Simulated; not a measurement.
Geometry optimisation: input, command and trajectory.

```yaml
crystal:
  lattice:
    - [4.2992088787, 0.0, 0.0]
    - [-2.1496044393, 3.7232241051, 0.0]
    - [0.0, 0.0, 7.0205793333]
  atoms:
    - { symbol: "Y", position: [0.0, 0.0, 0.0] }
    - { symbol: Te, position: [0.6666666667, 0.3333333333, 0.25] }
    - { symbol: "Y", position: [0.3333333333, 0.6666666667, 0.5] }
    - { symbol: Te, position: [0.6666666667, 0.3333333333, 0.75] }
basis:
  ecutwfc: 420
kpoints:
  mp_grid: { grid: [12, 12, 6] }
hamiltonian:
  xc: pbesol
scf:
  occupations: { method: gaussian, width: 0.1 }
output:
  forces: true
  stress: true
  eigenvalues: true
  populations: true
relax:
  adjacent_minimum: "off"
  f_tol: 0.01
  max_steps: 45
  cell: { stress_tol: 0.05 }
```

```bash
dft run input.yaml --threads 1 --pin off --max-ram 2560MiB --backend cpu --events-out ev --progress --plain --runs-dir out
```

Computed with DFT PBEsol, scalar-relativistic, plane waves, PAW.

Of 6 frames 6 are shown, positions in Å and forces in eV/Å; the SCF threshold varies from step to step. Steps run on the plane waves of an earlier cell, with a Pulay correction in the pressure. The basis is chosen afresh for the last frame, the zero of the energies, and can be on the way; energy and pressure step there, also at an unchanged geometry.

```xyz
4
Lattice="4.2992 0.0000 0.0000 -2.1496 3.7232 0.0000 0.0000 0.0000 7.0206" Properties=species:S:1:pos:R:3:forces:R:3 pbc="T T T" step=1 free_energy_over_end_meV_per_atom=58.62 pressure_GPa=1.15
Y     0.0000    0.0000    0.0000    0.0000    0.0000    0.0000
Te    2.1496    1.2411    1.7551    0.0000    0.0000    0.0000
Y     0.0000    2.4821    3.5103    0.0000    0.0000    0.0000
Te    2.1496    1.2411    5.2654    0.0000    0.0000    0.0000
4
Lattice="4.2262 0.0000 0.0000 -2.1131 3.6600 0.0000 0.0000 0.0000 7.3677" Properties=species:S:1:pos:R:3:forces:R:3 pbc="T T T" step=2 free_energy_over_end_meV_per_atom=12.15 pressure_GPa=-0.23
Y     0.0000    0.0000    0.0000    0.0000    0.0000    0.0000
Te    2.1131    1.2200    1.8419    0.0000    0.0000    0.0000
Y     0.0000    2.4400    3.6839    0.0000    0.0000    0.0000
Te    2.1131    1.2200    5.5258    0.0000    0.0000    0.0000
4
Lattice="4.1338 0.0000 0.0000 -2.0669 3.5800 0.0000 0.0000 0.0000 7.5512" Properties=species:S:1:pos:R:3:forces:R:3 pbc="T T T" step=3 free_energy_over_end_meV_per_atom=1.66 pressure_GPa=0.86
Y     0.0000    0.0000    0.0000    0.0000    0.0000    0.0000
Te    2.0669    1.1933    1.8878    0.0000    0.0000    0.0000
Y     0.0000    2.3866    3.7756    0.0000    0.0000    0.0000
Te    2.0669    1.1933    5.6634    0.0000    0.0000    0.0000
4
Lattice="4.1326 0.0000 0.0000 -2.0663 3.5790 0.0000 0.0000 0.0000 7.6700" Properties=species:S:1:pos:R:3:forces:R:3 pbc="T T T" step=4 free_energy_over_end_meV_per_atom=0.12 pressure_GPa=-0.25
Y     0.0000    0.0000    0.0000    0.0000    0.0000    0.0000
Te    2.0663    1.1930    1.9175    0.0000    0.0000    0.0000
Y     0.0000    2.3860    3.8350    0.0000    0.0000    0.0000
Te    2.0663    1.1930    5.7525    0.0000    0.0000    0.0000
4
Lattice="4.1282 0.0000 0.0000 -2.0641 3.5751 0.0000 0.0000 0.0000 7.6589" Properties=species:S:1:pos:R:3:forces:R:3 pbc="T T T" step=5 free_energy_over_end_meV_per_atom=0.03 pressure_GPa=-0.01
Y     0.0000    0.0000    0.0000    0.0000    0.0000    0.0000
Te    2.0641    1.1917    1.9147    0.0000    0.0000    0.0000
Y     0.0000    2.3834    3.8294    0.0000    0.0000    0.0000
Te    2.0641    1.1917    5.7442    0.0000    0.0000    0.0000
4
Lattice="4.1282 0.0000 0.0000 -2.0641 3.5751 0.0000 0.0000 0.0000 7.6589" Properties=species:S:1:pos:R:3:forces:R:3 pbc="T T T" step=6 free_energy_over_end_meV_per_atom=0.00 pressure_GPa=-0.01
Y     0.0000    0.0000    0.0000    0.0000    0.0000    0.0000
Te    2.0641    1.1917    1.9147    0.0000    0.0000    0.0000
Y     0.0000    2.3834    3.8294    0.0000    0.0000    0.0000
Te    2.0641    1.1917    5.7442    0.0000    0.0000    0.0000
```

The run took 94 s on 1 thread of Arm Neoverse V1, with other jobs on the host, peak memory 0.52 GiB.